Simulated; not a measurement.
**How much do the gradients of LiAu4Se4Cl4O12 depend on the method?**

Cell: a Materials Project structure (computed, not necessarily an observed phase), atoms as given.

```
Li Se Au Cl O
1.0
     4.63286    0.00000    0.00000
     0.87834   10.14630    0.00000
     0.76261    1.33133   10.98569
Li Se Au Cl O
1 4 4 4 12
Direct
  0.25848 0.07635 0.21893
  0.74205 0.86081 0.28650
  0.17969 0.71413 0.89513
  0.79532 0.31089 0.09428
  0.29488 0.12775 0.73469
  0.01806 0.58891 0.17172
  0.95776 0.00118 0.00372
  0.01163 0.42111 0.81113
  0.03388 0.99385 0.50753
  0.35152 0.49036 0.66311
  0.68364 0.52633 0.32688
  0.31526 0.16644 0.42591
  0.75707 0.81911 0.57549
  0.61350 0.96134 0.16144
  0.70507 0.35849 0.94641
  0.04095 0.77225 0.22291
  0.04212 0.17151 0.08677
  0.08095 0.40472 0.11980
  0.89296 0.82439 0.93449
  0.31713 0.64547 0.03423
  0.99179 0.24172 0.74966
  0.96708 0.97868 0.33042
  0.92786 0.60228 0.86883
  0.33060 0.04755 0.87854
  0.09353 0.00689 0.68363
```

Atom numbers follow the list; atoms alike are taken as one site, whose name carries the number of the first.

First run. The numbers come from a DFT calculation (PBE, plane waves and PAW, scalar-relativistic, 420 eV cutoff, Γ-centred 7×4×3 k-points, Fermi–Dirac smearing 0.05 eV).

```
site  atom  V_zz (10²¹ V/m²)     η
 Se2     2             -29.6  0.23
 Se3     3             -30.6  0.16
 Se4     4             -30.7  0.03
 Se5     5             -29.4  0.05
 Au6     6              8.63  0.78
 Au7     7             -6.84  0.77
 Au8     8             -7.97  0.63
 Au9     9            -12.30  0.67
Cl12    12              25.6  0.20
Cl13    13              30.6  0.04
 O14    14             12.65  0.66
 O17    17             14.16  0.78
 O19    19             14.66  0.92
 O23    23             15.36  0.97
```

Second run. The same atoms and settings, except that the functional is r2SCAN and the cutoff is 500 eV.

(1) What does the second run give?

Answers

(1) 

| site | atom | V_zz | η | change of V_zz |
| --- | --- | --- | --- | --- |
| Se2 | 2 | -31.7 | 0.23 | -2.13 |
| Se3 | 3 | -32.6 | 0.16 | -2.00 |
| Se4 | 4 | -32.6 | 0.02 | -1.90 |
| Se5 | 5 | -31.3 | 0.07 | -1.95 |
| Au6 | 6 | 5.40 | 0.86 | -3.23 |
| Au7 | 7 | -10.65 | 0.77 | -3.81 |
| Au8 | 8 | -3.61 | 0.91 | +4.36 |
| Au9 | 9 | 7.16 | 0.95 | – |
| Cl12 | 12 | 25.0 | 0.17 | -0.62 |
| Cl13 | 13 | 30.1 | 0.01 | -0.54 |
| O14 | 14 | 13.48 | 0.61 | +0.83 |
| O17 | 17 | 14.80 | 0.75 | +0.64 |
| O19 | 19 | 15.24 | 0.90 | +0.58 |
| O23 | 23 | 15.84 | 0.97 | +0.48 |

The largest change of V_zz along a kept axis is on Au8, from -7.97 to -3.61. In per cent, |V_zz| changes by +6 to +7 on Se, -55 to +56 on Au, -2 on Cl, +3 to +7 on O (all sites that start above 2, bar those whose gradient vanishes or changes sign or whose main axis turns by over 40°). Where |V_zz| stays above 0.1 and the axes keep their order, η moves most on Au8, from 0.63 to 0.91. On Au9 the largest principal value lies along another axis in the second run, so the two V_zz can't be compared directly. The table leaves out 11 of the 25 sites, with |V_zz| up to 31.24; their tensors move by 0.82 at most along any direction. The statements above cover all sites.

With no gap above 0.1 eV, as in a metal, the gradients can converge slowly in k. Spin–orbit coupling is left out, which by the program's warning shifts gradients at and beside heavy atoms such as Au by some per cent, and by up to a factor of two.
For the first run: The largest force is 0.3 eV/Å, so the atoms aren't at the calculated equilibrium and relaxing them would move these values. With these PAW files V_zz is typically within 2 to 3 % of all-electron values, but misses above 10 % occur on Li.
For the second run: The largest force is 1.2 eV/Å, so the atoms aren't at the calculated equilibrium and relaxing them would move these values. With these PAW files V_zz is typically within 2 to 3 % of all-electron values, but misses above 10 % occur on Au, Li.

Time and hardware: of two timed runs behind this (inputs of 25 atoms), the shorter took 9.5 min of wall time and the longer 22 min, on 2 threads of Intel Xeon at 2.5 GHz (Skylake/Cascade Lake). Launch command: `dft run input.yaml --threads 2 --pin off --max-ram 5120MiB --backend cpu --events-out ev --progress --plain --runs-dir out`. The hosts were shared with other jobs. The program was a development build.
